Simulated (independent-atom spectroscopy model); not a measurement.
**X-ray reflectivity of Cr / HfO₂ / SiO₂**

Model calculation of the specular X-ray reflectivity by Parratt recursion with Névot-Croce roughness and Henke factors; no beam divergence or background; θ is the grazing angle of incidence, not 2θ. Photon energy 8047.8 eV; layers from the top.

```tsv
layer	density (g/cm³)	thickness (nm)	roughness of its top (nm)
Cr	7	14.5	0.46
HfO₂	9.21	24.4	0.24
SiO₂	2.2	substrate	0.25
```

| θ (°) | log₁₀ R |
| --- | --- |
| 0.08 | -0.02 |
| 0.11 | -0.03 |
| 0.14 | -0.04 |
| 0.17 | -0.05 |
| 0.2 | -0.06 |
| 0.23 | -0.07 |
| 0.26 | -0.09 |
| 0.29 | -0.11 |
| 0.32 | -0.15 |
| 0.35 | -0.23 |
| 0.38 | -0.52 |
| 0.41 | -0.85 |
| 0.44 | -1.24 |
| 0.47 | -0.99 |
| 0.5 | -1.53 |
| 0.53 | -1.61 |
| 0.56 | -1.57 |
| 0.59 | -2.58 |
| 0.62 | -1.78 |
| 0.65 | -1.82 |
| 0.68 | -2.62 |
| 0.71 | -2.05 |
| 0.74 | -2.00 |
| 0.77 | -2.79 |
| 0.8 | -2.67 |
| 0.83 | -2.31 |
| 0.86 | -2.83 |
| 0.89 | -3.16 |
| 0.92 | -2.45 |
| 0.95 | -2.58 |
| 0.98 | -3.55 |
| 1.01 | -2.91 |
| 1.04 | -2.69 |
| 1.07 | -3.22 |
| 1.1 | -3.91 |
| 1.13 | -2.98 |
| 1.16 | -3.09 |
| 1.19 | -4.32 |
| 1.22 | -3.31 |
| 1.25 | -3.01 |

The reflectivity stays below one half from 0.38° on. Away from its ends the grid shows 9 minima deeper than 0.02 in log₁₀ R, and log₁₀ R is -3.0 at 1.25°. Above the critical angle this step would barely resolve the fastest fringes.
